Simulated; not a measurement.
Input:

Input:
```yaml
crystal:
  lattice:
    - [0.0, 2.772431707, 2.772431707]
    - [2.772431707, 0.0, 2.772431707]
    - [2.772431707, 2.772431707, 0.0]
  atoms:
    - { symbol: Ag, position: [0.5, 0.5, 0.5] }
    - { symbol: Cl, position: [0.0, 0.0, 0.0] }
kpoints:
  mp_grid: { grid: [9, 9, 9] }
  band_path:
    path:
      - [[0.0, 0.0, 0.0], [0.5, 0.0, 0.5], [0.625, 0.25, 0.625]]  # Γ-X-U
      - [[0.375, 0.375, 0.75], [0.0, 0.0, 0.0], [0.5, 0.5, 0.5], [0.5, 0.25, 0.75], [0.5, 0.0, 0.5]]  # K-Γ-L-W-X
      - [VBM, CBM]
    npoints: 18
hamiltonian:
  xc: r2scan
  pseudopotentials: { kind: paw }
scf:
  n_extra_bands: 8
  convergence: { dr2_threshold: 0.0000000001 }
  occupations: { method: fixed }
checkpoint: { write: static.run }
output:
  forces: true
  stress: true
  eigenvalues: true
  cutoff_correction: 700 eV
  dos:
    e_range: [-15.0, 12.0]
    de: 0.05
    nscf_kmesh: { grid: [13, 13, 13] }
    projected: { site_lists: { cell: [Ag, Cl] } }
```

Output (shortened):

```
Pseudopotential: Ag, paw, valence charge 19
Pseudopotential: Cl, paw, valence charge 7
Functional definition: r2SCAN
Crystal: 2 atoms, lattice volume = 42.620 Å³
Basis set: ecut = 500 eV, 1067 PW (Γ), exchange–correlation on 120×120×120 points (64 copies of the dense FFT grid, shifted against one another)
Bands: 21, of which v1, the nominal top of the filled ones, is band 13 counted from 1 (12 counted from 0)
Symmetry: 48 space group operations
Space group: Fm-3m (ITA 225), of the structure as read, at distance tolerance 3.5e-5 Å
k-points: 35 of 729
SCF iter   1: F=—  HF=-8688.745493 eV  |F-HF|=—  |Δ(HF+E_count)|=         —  Δρ=7.86e-3  dr2=1.91e-2  dr2_τ=5.33e-3  ethr=1.77e-3  ⟨swp⟩=4.9  Hψ=2981  notcnv=0  defer=208
preconditioner: auto → none
SCF iter   2: F=—  HF=-8688.747126 eV  |F-HF|=—  |Δ(HF+E_count)|=   1.63e-3  Δρ=4.27e-3  dr2=3.53e-3  dr2_τ=8.07e-4  ethr=7.36e-5  ⟨swp⟩=2.7  Hψ=1285  notcnv=0  defer=208
SCF iter   3: F=—  HF=-8688.746760 eV  |F-HF|=—  |Δ(HF+E_count)|=   3.66e-4  Δρ=1.99e-3  dr2=7.09e-4  dr2_τ=7.77e-5  ethr=1.36e-5  ⟨swp⟩=3.3  Hψ=1069  notcnv=0  defer=208
SCF iter   4: F=—  HF=-8688.746840 eV  |F-HF|=—  |Δ(HF+E_count)|=   7.96e-5  Δρ=7.79e-4  dr2=1.24e-4  dr2_τ=1.44e-5  ethr=2.73e-6  ⟨swp⟩=1.9  Hψ=658  notcnv=0  defer=208
SCF iter   5: F=—  HF=-8688.746853 eV  |F-HF|=—  |Δ(HF+E_count)|=   1.33e-5  Δρ=1.54e-4  dr2=5.36e-6  dr2_τ=7.35e-7  ethr=4.79e-7  ⟨swp⟩=1.4  Hψ=757  notcnv=0  defer=112
SCF iter   6: F=—  HF=-8688.746855 eV  |F-HF|=—  |Δ(HF+E_count)|=   2.16e-6  Δρ=1.80e-5  dr2=7.08e-8  dr2_τ=1.13e-8  ethr=2.06e-8  ⟨swp⟩=2.3  Hψ=1051  notcnv=0  defer=112
SCF iter   7: F=—  HF=-8688.746854 eV  |F-HF|=—  |Δ(HF+E_count)|=   9.46e-7  Δρ=9.29e-7  dr2=1.77e-10  dr2_τ=1.17e-10  ethr=2.72e-10  ⟨swp⟩=2.1  Hψ=957  notcnv=0  defer=112
SCF iter   8: F=-8688.746854 eV  HF=-8688.746854 eV  |F-HF|=0.00e0  |Δ(HF+E_count)|=  2.36e-10  Δρ=6.58e-8  dr2=6.09e-13  dr2_τ=4.34e-13  ethr=1.00e-12  ⟨swp⟩=9.1  Hψ=3940  notcnv=0
SCF 1 converged in 8 iterations: F = -8688.746854 eV  dr2 = 6.09e-13
NSCF: frozen V_eff on 16 k-points
NSCF: frozen V_eff on 16 k-points
NSCF: frozen V_eff on 16 k-points
NSCF: frozen V_eff on 8 k-points
NSCF: frozen V_eff on 5 k-points
NSCF: frozen V_eff on 5 k-points
NSCF: frozen V_eff on 5 k-points
NSCF: frozen V_eff on 5 k-points
NSCF: frozen V_eff on 2 k-points
NSCF: frozen V_eff on 129 k-points
NSCF: frozen V_eff on 84 k-points
SCF converged after 8 iterations
Free energy (F): -8688.746854 eV
Harris-Foulkes:  -8688.746854 eV  (|F-HF|=0.00e0)
Internal energy: -8688.746854 eV  (E = F + TS)
E sigma→0 (E₀):  -8688.746854 eV
Estimated correction to a cutoff of 700 eV: -0.001896 eV
Fermi energy:    7.757626 eV
--- Per-component energies (eV) ---
  E_band       = -382.024986
  E_kinetic    = 689.632115
  E_local      = -3214.234730  (includes V_loc(G=0)·N_el)
  E_nonlocal   = 114.253506
  E_hartree    = 1412.823801
  E_xc         = -280.438126
  E_vxc        = -394.111588  (∫ρ·V_xc dr)
  E_paw        = -4592.902570  (= ΣΔE_a)
  E_vpaw       = -428.696439  (= ΣTr[D̂ρ^β])
  E_aug_tail   = 0.000117  (compensation charges beyond the density's cutoff)
  E_vtau       = 25.484407  (kinetic-family band-sum trace: ∫τ·v_τ [+ j·A + Jᵃ·Aᵃ] dr)
  E_ewald      = -2817.235250
  E_core_change = -0.645718  (= ΣΔE_core)
  E_smearing   =  0.000000  (= −TS)
  E_closure    =  0.000000  (closes the sum)
  Σ components = -8688.746854   (vs F -8688.746854, Δ=0.00e0)
  [band-id]    e_kinetic+e_local+e_nonlocal+2·e_hartree+e_vxc+e_vpaw+e_augmentation_tail+e_vtau = -382.025009   (vs E_band -382.024986, Δ=-2.32e-5)
--- Forces (eV/Å), atoms counted from 1 ---
  atom   1  Ag     0.00000000     0.00000000     0.00000000
  atom   2  Cl     0.00000000     0.00000000     0.00000000
  max |Σ_I F_I| component: 0.0 eV/Å
--- Stress (GPa, compression-positive) ---
        0.005220       0.000000       0.000000
        0.000000       0.005220       0.000000
        0.000000       0.000000       0.005220
  P = ⅓ Tr σ = 0.0052 GPa (0.052 kbar)
--- Band table (eV; the first three rows and the last of 35) ---
  k-point 0: bands = ["-84.2731", "-46.9595", "-46.9595", "-46.9595", "-7.9704", "5.3472", "5.3472", "5.3472", "5.3944", "5.3944", "5.3944", "5.4030", "5.4030", "9.2787", "19.0012", "19.0012", "19.0012", "20.5816", "21.9401", "21.9401", "22.1137"]
  k-point 1: bands = ["-84.2731", "-46.9598", "-46.9595", "-46.9595", "-7.9225", "4.7104", "4.7236", "4.7236", "5.3917", "5.3917", "5.6152", "6.1256", "6.1256", "9.8369", "17.8984", "18.8390", "18.8390", "20.4930", "20.4930", "21.1909", "22.5187"]
  k-point 2: bands = ["-84.2730", "-46.9607", "-46.9597", "-46.9597", "-7.7974", "3.7928", "4.1691", "4.1691", "5.4937", "5.4937", "5.7580", "6.8321", "6.8321", "10.9903", "16.4320", "17.8627", "17.8627", "20.3607", "20.3607", "21.0682", "24.4431"]
  k-point 34: bands = ["-84.2730", "-46.9616", "-46.9612", "-46.9606", "-7.4876", "3.4119", "3.6823", "3.8266", "5.7049", "5.7299", "5.8737", "6.0043", "6.7495", "12.5618", "15.7443", "16.0799", "17.0821", "21.4157", "22.0664", "23.4872", "24.8034"]
```

Cost: around 22 core-seconds (rough) on shared cores.

The cell was relaxed with r²SCAN under the symmetry of its start; phonons on a q-mesh show no instability. No spin polarisation was allowed. Spin–orbit coupling is left out wherever it is not named.

Potentials: the later of the program's two PAW sets.

The program is a plane-wave DFT code.
